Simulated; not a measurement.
Relaxed-ion elastic tensor of SrTe (rock salt, Fm-3m) in GPa (Voigt order), the unnamed program at the PBE level (PAW); density 4.71 g/cm³, 37.91 Å³ per atom.

```
75.0  11.1  11.1   0.0   0.0   0.0
11.1  75.0  11.1   0.0   0.0   0.0
11.1  11.1  75.0   0.0   0.0   0.0
 0.0   0.0   0.0  14.8   0.0   0.0
 0.0   0.0   0.0   0.0  14.8   0.0
 0.0   0.0   0.0   0.0   0.0  14.8
```

Question: Is the crystal mechanically stable?

Answer: Yes: the smallest eigenvalue of C is 14.8 GPa.

Question: Work out the Voigt, Reuss and Hill averages.

Answer: K_V = 32.4, K_R = 32.4, K_H = 32.4; G_V = 21.7, G_R = 18.9, G_H = 20.3 GPa.

Question: Give Young's modulus, Poisson's ratio, Pugh's ratio and the universal anisotropy index.

Answer: E = 9KG/(3K + G) = 50.3 GPa; ν = 0.24; K/G = 1.60 (brittle by the Pugh limit of 1.75); A_U = 5G_V/G_R + K_V/K_R − 6 = 0.75.

Question: Estimate the sound speeds and the Debye temperature.

Answer: v_l = √((K + 4G/3)/ρ) = 3550 m/s, v_t = √(G/ρ) = 2070 m/s, mean 2300 m/s; Θ = (h/k)(3n/4πV)^(1/3) v_m = 204 K.

Question: Give the Zener ratio and Young's modulus along [100], [110] and [111].

Answer: A = 2C44/(C11 − C12) = 0.46; 1/E = S11 − 2(S11 − S12 − S44/2)Γ with Γ = 0, 1/4, 1/3 gives 72.2, 43.6, 38.5 GPa.

Question: Solve the Christoffel equation for the three sound speeds along [100], [110], [111].

Answer: Eigenvalues of C_ijkl n_j n_l equal ρv². In km/s, slowest first: [100] 1.77, 1.77, 3.99; [110] 1.77, 2.60, 3.50; [111] 2.36, 2.36, 3.33.

The cell was relaxed with PBE under the symmetry of its start; of distortions, only those at the zone centre were tested. Spin–orbit coupling is left out wherever it is not named.

Potentials: the later of the program's two PAW sets.
